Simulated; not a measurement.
A run. Input:

Input:
```yaml
crystal:
  lattice:
    - [2.9657926013, 0.0, 0.0]
    - [-1.4828963006, 2.568451735, 0.0]
    - [0.0, 0.0, 13.5230743661]
  atoms:
    - { symbol: Ti, position: [0.3333333333, 0.6666666667, 0.0849245855] }
    - { symbol: Ti, position: [0.6666666667, 0.3333333333, 0.9150754145] }
    - { symbol: Ti, position: [0.6666666667, 0.3333333333, 0.5849245855] }
    - { symbol: Ti, position: [0.3333333333, 0.6666666667, 0.4150754145] }
    - { symbol: Al, position: [0.3333333333, 0.6666666667, 0.75] }
    - { symbol: Al, position: [0.6666666667, 0.3333333333, 0.25] }
    - { symbol: N, position: [0.0, 0.0, 0.0] }
    - { symbol: N, position: [0.0, 0.0, 0.5] }
kpoints:
  mp_grid: { grid: [33, 33, 7] }
hamiltonian:
  xc: pbesol
  pseudopotentials: { kind: paw }
scf:
  occupations: { method: fermi_dirac, width: 0.1 }
elastic: { mode: relaxed_ion, stencil: two_point, amplitude: 0.005, f_tol: 0.0005 }
```

Output (shortened):

```
Pseudopotential: Ti, paw, valence charge 12
Pseudopotential: Al, paw, valence charge 3
Pseudopotential: N, paw, valence charge 5
Functional definition: PBEsol
Crystal: 8 atoms, lattice volume = 103.012 Å³
Basis set: ecut = 420 eV, 1965 PW (Γ), exchange–correlation on 40×40×192 points (8 copies of the dense FFT grid, shifted against one another)
Bands: 40, of which v1, the nominal top of the filled ones, is band 32 counted from 1 (31 counted from 0)
Symmetry: 24 space group operations
Space group: P63/mmc (ITA 194), of the structure as read, at distance tolerance 4.7e-5 Å
k-points: 432 of 7623
SCF 1 converged in 12 iterations: F = -11712.005042 eV  dr2 = 3.83e-14
relax step   1: F+E_penalty+E_count = -11712.00504157 eV  Δ(F+E_penalty+E_count) = +0.000e0 eV  max|allowed force component| = 1.273e-2 eV/Å  Δτ_max = 0.0000 Å  (12 SCF iters, accepted)
Crystal: 8 atoms, lattice volume = 103.012 Å³
SCF 2 converged in 11 iterations: F = -11712.005055 eV  dr2 = 1.29e-14
relax step   2: F+E_penalty+E_count = -11712.00505531 eV  Δ(F+E_penalty+E_count) = -1.373e-5 eV  max|allowed force component| = 4.587e-4 eV/Å  Δτ_max = 0.0005 Å  (11 SCF iters, accepted)
Crystal: 8 atoms, lattice volume = 103.012 Å³
SCF 3 converged in 14 iterations: F = -11712.005055 eV  dr2 = 4.67e-19
Crystal: 8 atoms, lattice volume = 102.497 Å³
Basis set: ecut = 420 eV, 1957 PW (Γ), exchange–correlation on 40×40×192 points (8 copies of the dense FFT grid, shifted against one another)
Symmetry: 8 space group operations
k-points: 1156 of 7623
SCF 4 converged in 12 iterations: F = -11712.002352 eV  dr2 = 6.67e-15
relax step   1: F+E_penalty+E_count = -11712.00235181 eV  Δ(F+E_penalty+E_count) = +0.000e0 eV  max|allowed force component| = 4.067e-2 eV/Å  Δτ_max = 0.0000 Å  (12 SCF iters, accepted)
Crystal: 8 atoms, lattice volume = 102.497 Å³
SCF 5 converged in 10 iterations: F = -11712.002555 eV  dr2 = 1.93e-14
relax step   2: F+E_penalty+E_count = -11712.00255542 eV  Δ(F+E_penalty+E_count) = -2.036e-4 eV  max|allowed force component| = 6.753e-3 eV/Å  Δτ_max = 0.0073 Å  (10 SCF iters, accepted)
Crystal: 8 atoms, lattice volume = 102.497 Å³
SCF 6 converged in 8 iterations: F = -11712.002570 eV  dr2 = 9.55e-15
relax step   3: F+E_penalty+E_count = -11712.00257020 eV  Δ(F+E_penalty+E_count) = -1.478e-5 eV  max|allowed force component| = 2.775e-3 eV/Å  Δτ_max = 0.0019 Å  (8 SCF iters, accepted)
Crystal: 8 atoms, lattice volume = 102.497 Å³
SCF 7 converged in 8 iterations: F = -11712.002572 eV  dr2 = 2.57e-14
relax step   4: F+E_penalty+E_count = -11712.00257204 eV  Δ(F+E_penalty+E_count) = -1.847e-6 eV  max|allowed force component| = 7.307e-5 eV/Å  Δτ_max = 0.0003 Å  (8 SCF iters, accepted)
Crystal: 8 atoms, lattice volume = 102.497 Å³
SCF 8 converged in 14 iterations: F = -11712.002572 eV  dr2 = 1.28e-18
Crystal: 8 atoms, lattice volume = 103.527 Å³
Basis set: ecut = 420 eV, 1973 PW (Γ), exchange–correlation on 40×40×192 points (8 copies of the dense FFT grid, shifted against one another)
SCF 9 converged in 12 iterations: F = -11712.002061 eV  dr2 = 7.84e-15
relax step   1: F+E_penalty+E_count = -11712.00206089 eV  Δ(F+E_penalty+E_count) = +0.000e0 eV  max|allowed force component| = 3.913e-2 eV/Å  Δτ_max = 0.0000 Å  (12 SCF iters, accepted)
Crystal: 8 atoms, lattice volume = 103.527 Å³
SCF 10 converged in 10 iterations: F = -11712.002269 eV  dr2 = 2.03e-14
relax step   2: F+E_penalty+E_count = -11712.00226900 eV  Δ(F+E_penalty+E_count) = -2.081e-4 eV  max|allowed force component| = 9.617e-4 eV/Å  Δτ_max = 0.0052 Å  (10 SCF iters, accepted)
Crystal: 8 atoms, lattice volume = 103.527 Å³
SCF 11 converged in 8 iterations: F = -11712.002269 eV  dr2 = 1.75e-14
relax step   3: F+E_penalty+E_count = -11712.00226925 eV  Δ(F+E_penalty+E_count) = -2.445e-7 eV  max|allowed force component| = 1.128e-5 eV/Å  Δτ_max = 0.0003 Å  (8 SCF iters, accepted)
Crystal: 8 atoms, lattice volume = 103.527 Å³
SCF 12 converged in 14 iterations: F = -11712.002269 eV  dr2 = 1.16e-18
Crystal: 8 atoms, lattice volume = 102.497 Å³
SCF 13 converged in 12 iterations: F = -11712.001593 eV  dr2 = 1.16e-14
relax step   1: F+E_penalty+E_count = -11712.00159272 eV  Δ(F+E_penalty+E_count) = +0.000e0 eV  max|allowed force component| = 5.802e-2 eV/Å  Δτ_max = 0.0000 Å  (12 SCF iters, accepted)
Crystal: 8 atoms, lattice volume = 102.497 Å³
SCF 14 converged in 10 iterations: F = -11712.001875 eV  dr2 = 4.98e-14
relax step   2: F+E_penalty+E_count = -11712.00187520 eV  Δ(F+E_penalty+E_count) = -2.825e-4 eV  max|allowed force component| = 6.597e-4 eV/Å  Δτ_max = 0.0025 Å  (10 SCF iters, accepted)
Crystal: 8 atoms, lattice volume = 102.497 Å³
SCF 15 converged in 8 iterations: F = -11712.001875 eV  dr2 = 7.97e-14
relax step   3: F+E_penalty+E_count = -11712.00187524 eV  Δ(F+E_penalty+E_count) = -3.657e-8 eV  max|allowed force component| = 3.336e-7 eV/Å  Δτ_max = 0.0000 Å  (8 SCF iters, accepted)
Crystal: 8 atoms, lattice volume = 102.497 Å³
SCF 16 converged in 14 iterations: F = -11712.001875 eV  dr2 = 8.69e-19
Crystal: 8 atoms, lattice volume = 103.527 Å³
Basis set: ecut = 420 eV, 1989 PW (Γ), exchange–correlation on 40×40×192 points (8 copies of the dense FFT grid, shifted against one another)
SCF 17 converged in 12 iterations: F = -11712.003030 eV  dr2 = 1.30e-14
relax step   1: F+E_penalty+E_count = -11712.00302984 eV  Δ(F+E_penalty+E_count) = +0.000e0 eV  max|allowed force component| = 5.726e-2 eV/Å  Δτ_max = 0.0000 Å  (12 SCF iters, accepted)
Crystal: 8 atoms, lattice volume = 103.527 Å³
SCF 18 converged in 10 iterations: F = -11712.003312 eV  dr2 = 7.10e-14
relax step   2: F+E_penalty+E_count = -11712.00331156 eV  Δ(F+E_penalty+E_count) = -2.817e-4 eV  max|allowed force component| = 1.293e-3 eV/Å  Δτ_max = 0.0024 Å  (10 SCF iters, accepted)
Crystal: 8 atoms, lattice volume = 103.527 Å³
SCF 19 converged in 8 iterations: F = -11712.003312 eV  dr2 = 2.71e-14
relax step   3: F+E_penalty+E_count = -11712.00331170 eV  Δ(F+E_penalty+E_count) = -1.435e-7 eV  max|allowed force component| = 1.414e-6 eV/Å  Δτ_max = 0.0001 Å  (8 SCF iters, accepted)
Crystal: 8 atoms, lattice volume = 103.527 Å³
SCF 20 converged in 14 iterations: F = -11712.003312 eV  dr2 = 1.36e-18
Crystal: 8 atoms, lattice volume = 103.011 Å³
Symmetry: 4 space group operations
k-points: 1972 of 7623
SCF 21 converged in 10 iterations: F = -11712.003845 eV  dr2 = 9.21e-15
relax step   1: F+E_penalty+E_count = -11712.00384475 eV  Δ(F+E_penalty+E_count) = +0.000e0 eV  max|allowed force component| = 2.423e-2 eV/Å  Δτ_max = 0.0000 Å  (10 SCF iters, accepted)
Crystal: 8 atoms, lattice volume = 103.011 Å³
SCF 22 converged in 9 iterations: F = -11712.003932 eV  dr2 = 8.85e-15
relax step   2: F+E_penalty+E_count = -11712.00393151 eV  Δ(F+E_penalty+E_count) = -8.676e-5 eV  max|allowed force component| = 1.264e-2 eV/Å  Δτ_max = 0.0012 Å  (9 SCF iters, accepted)
Crystal: 8 atoms, lattice volume = 103.011 Å³
SCF 23 converged in 8 iterations: F = -11712.003963 eV  dr2 = 8.64e-14
relax step   3: F+E_penalty+E_count = -11712.00396335 eV  Δ(F+E_penalty+E_count) = -3.184e-5 eV  max|allowed force component| = 1.743e-4 eV/Å  Δτ_max = 0.0013 Å  (8 SCF iters, accepted)
Crystal: 8 atoms, lattice volume = 103.011 Å³
SCF 24 converged in 14 iterations: F = -11712.003963 eV  dr2 = 1.73e-18
Crystal: 8 atoms, lattice volume = 103.011 Å³
SCF 25 converged in 10 iterations: F = -11712.003845 eV  dr2 = 9.03e-15
relax step   1: F+E_penalty+E_count = -11712.00384475 eV  Δ(F+E_penalty+E_count) = +0.000e0 eV  max|allowed force component| = 2.423e-2 eV/Å  Δτ_max = 0.0000 Å  (10 SCF iters, accepted)
Crystal: 8 atoms, lattice volume = 103.011 Å³
SCF 26 converged in 9 iterations: F = -11712.003963 eV  dr2 = 2.41e-14
relax step   2: F+E_penalty+E_count = -11712.00396319 eV  Δ(F+E_penalty+E_count) = -1.184e-4 eV  max|allowed force component| = 1.160e-3 eV/Å  Δτ_max = 0.0025 Å  (9 SCF iters, accepted)
Crystal: 8 atoms, lattice volume = 103.011 Å³
SCF 27 converged in 8 iterations: F = -11712.003963 eV  dr2 = 2.20e-14
relax step   3: F+E_penalty+E_count = -11712.00396336 eV  Δ(F+E_penalty+E_count) = -1.714e-7 eV  max|allowed force component| = 6.788e-5 eV/Å  Δτ_max = 0.0001 Å  (8 SCF iters, accepted)
Crystal: 8 atoms, lattice volume = 103.011 Å³
SCF 28 converged in 14 iterations: F = -11712.003963 eV  dr2 = 8.04e-19
SCF converged after 14 iterations
Stability not checked: this state was not tested for a lower state beside it, because too few of the mixer's solves of this state at the end of the SCF gave a …
Free energy (F): -11712.005055 eV
Harris-Foulkes:  -11712.005055 eV  (|F-HF|=0.00e0)
Internal energy: -11711.887291 eV  (E = F + TS)
E sigma→0 (E₀):  -11711.946173 eV
Entropy (-TS):   -0.117765 eV (-14.721 meV/atom)
Fermi energy:    12.982627 eV
--- Per-component energies (eV) ---
  E_band       = -579.252213
  E_kinetic    = 1407.802125
  E_local      = -5842.506095  (includes V_loc(G=0)·N_el)
  E_nonlocal   = 145.003804
  E_hartree    = 2571.155266
  E_xc         = -591.479336
  E_vxc        = -705.560342  (∫ρ·V_xc dr)
  E_paw        = -5243.830587  (= ΣΔE_a)
  E_vpaw       = -726.302845  (= ΣTr[D̂ρ^β])
  E_aug_tail   = 0.000608  (compensation charges beyond the density's cutoff)
  E_ewald      = -4158.685089
  E_core_change = 0.652013  (= ΣΔE_core)
  E_smearing   = -0.117765  (= −TS)
  E_closure    = 0.000000  (closes the sum)
  Σ components = -11712.005055   (vs F -11712.005055, Δ=0.00e0)
--- Forces (eV/Å), atoms counted from 1 ---
  atom   1  Ti     0.00000000     0.00000000     0.00045861
  atom   2  Ti     0.00000000     0.00000000    -0.00045861
  atom   3  Ti     0.00000000     0.00000000     0.00045861
  atom   4  Ti     0.00000000     0.00000000    -0.00045861
  atom   5  Al     0.00000000     0.00000000     0.00000000
  atom   6  Al     0.00000000     0.00000000     0.00000000
  atom   7  N      0.00000000     0.00000000     0.00000000
  atom   8  N      0.00000000     0.00000000     0.00000000
  max |Σ_I F_I| component: 4.16e-17 eV/Å
--- Stress (GPa, compression-positive) ---
       -0.056216       0.000000       0.000000
        0.000000      -0.056216       0.000000
        0.000000       0.000000       0.218111
  P = ⅓ Tr σ = 0.0352 GPa (0.352 kbar)
--- Band table (eV; the first three rows and the last of 432) ---
  k-point 0: bands = ["-43.7200", "-43.7199", "-43.6319", "-43.6318", "-20.4132", "-20.4100", "-19.9123", "-19.9087", "-19.8449", "-19.8449", "-19.8448", "-19.8448", "-19.7959", "-19.7959", "-19.7958", "-19.7958", "-2.8603", "-2.8480", "4.3999", "4.7780", …
  k-point 1: bands = ["-43.7200", "-43.7199", "-43.6319", "-43.6318", "-20.4130", "-20.4101", "-19.9121", "-19.9089", "-19.8449", "-19.8449", "-19.8448", "-19.8448", "-19.7959", "-19.7959", "-19.7958", "-19.7958", "-2.8597", "-2.8487", "4.4142", "4.7520", …
  k-point 2: bands = ["-43.7200", "-43.7199", "-43.6319", "-43.6318", "-20.4126", "-20.4106", "-19.9116", "-19.9094", "-19.8449", "-19.8449", "-19.8448", "-19.8448", "-19.7959", "-19.7959", "-19.7958", "-19.7958", "-2.8580", "-2.8504", "4.4559", "4.6855", …
  k-point 431: bands = ["-43.5933", "-43.5933", "-43.5933", "-43.5933", "-20.3123", "-20.3122", "-20.2471", "-20.2471", "-20.2468", "-20.2468", "-20.0961", "-20.0960", "-19.9445", "-19.9445", "-19.9434", "-19.9434", "-1.9944", "-1.9944", "7.1007", "7.1007", …
--- Elastic constants: 3 strain directions × 2 members + reference (group order 24) ---
  dense FFT box of the reference and of every strained cell: 20×20×96
  strains applied: 11, 33, 23; error gains …
  reference relaxed by the batch: 2 steps …
  largest displacement 5.2e-4 Å; the constants are those of the deck's cell at these positions:
  atoms:
    - { symbol: Ti, position: [0.3333333333333333, 0.6666666666666665, 0.08496309788171344] }
    - { symbol: Ti, position: [0.6666666666666666, 0.3333333333333333, 0.9150369021182865] }
    - { symbol: Ti, position: [0.6666666666666666, 0.3333333333333333, 0.5849630978817134] }
    - { symbol: Ti, position: [0.3333333333333333, 0.6666666666666665, 0.41503690211828653] }
    - { symbol: Al, position: [0.3333333333333333, 0.6666666666666665, 0.75] }
    - { symbol: Al, position: [0.6666666666666666, 0.3333333333333333, 0.24999999999999997] }
    - { symbol: N, position: [0.0, 0.0, 0.0] }
    - { symbol: N, position: [0.0, 0.0, 0.49999999999999994] }
  C = ∂σ_k/∂η_j (tension-positive GPa; Voigt order 11 22 33 23 13 12):
       327.624     74.665     93.149      0.000      0.000      0.000
        74.665    327.624     93.149      0.000      0.000      0.000
        93.417     93.417    305.578      0.000      0.000      0.000
         0.000      0.000      0.000    135.617      0.000      0.000
         0.000      0.000      0.000      0.000    135.617      0.000
         0.000      0.000      0.000      0.000      0.000    126.479
  reference stress σ⁰ (GPa):      0.056      0.056     -0.218      0.000      0.000      0.000
  moduli (Voigt/Reuss/Hill, GPa): K = 164.81/164.81/164.81   G = 126.18/125.22/125.70   E = 300.66   ν = 0.196
  mechanically stable: yes (min eigenvalue of sym C = 126.48 GPa)
  strain η (Voigt 11):  stress-route row diagonal C_11 = 327.62 GPa, energy-path curvature d²(F+E_count+ΔE)/dδ²/Ω₀ = 327.61 GPa
         δ    σ_11 (GPa)             F (eV)   n_scf  n_hpsi   n_pw
    -5.000e-3      -1.6108      -11712.0025720      14  949881   2044   relax 4 steps, max|allowed force component| 7.31e-5 eV/Å
     5.000e-3       1.6655      -11712.0022692      14  949844   2063   relax 3 steps, max|allowed force component| 1.13e-5 eV/Å
  strain η (Voigt 33):  stress-route row diagonal C_33 = 305.58 GPa, energy-path curvature d²(F+E_count+ΔE)/dδ²/Ω₀ = 305.58 GPa
         δ    σ_33 (GPa)             F (eV)   n_scf  n_hpsi   n_pw
    -5.000e-3      -1.7660      -11712.0018752      14  353947   2049   relax 3 steps, max|allowed force component| 3.34e-7 eV/Å
     5.000e-3       1.2898      -11712.0033117      14  354852   2065   relax 3 steps, max|allowed force component| 1.41e-6 eV/Å
  strain η (Voigt 23):  stress-route row diagonal C_44 = 135.62 GPa, energy-path curvature d²(F+E_count+ΔE)/dδ²/Ω₀ = 135.68 GPa
         δ    σ_23 (GPa)             F (eV)   n_scf  n_hpsi   n_pw
    -5.000e-3      -0.6781      -11712.0039634      14  1622455   2053   relax 3 steps, max|allowed force component| 1.74e-4 eV/Å
     5.000e-3       0.6781      -11712.0039634      14  1619949   2053   relax 3 steps, max|allowed force component| 6.79e-5 eV/Å
```

Cost: roughly 2.7 core-hours on shared cores.

Space group P6_3/mmc. The first step of the workflow began from a Materials Project structure, measured or hypothetical; the Crystallography Open Database copy checked does not list it. Its standing as an ambient phase is unchecked. The PBEsol relaxation kept the symmetry of its start; of distortions, only those at the zone centre were tested. No spin polarisation was allowed. As this level gives no gap, shear constants depend on the k-mesh and smearing (Fermi–Dirac, 0.1 eV here).

Potentials: the later of the program's two PAW sets.

The program is a plane-wave DFT code.
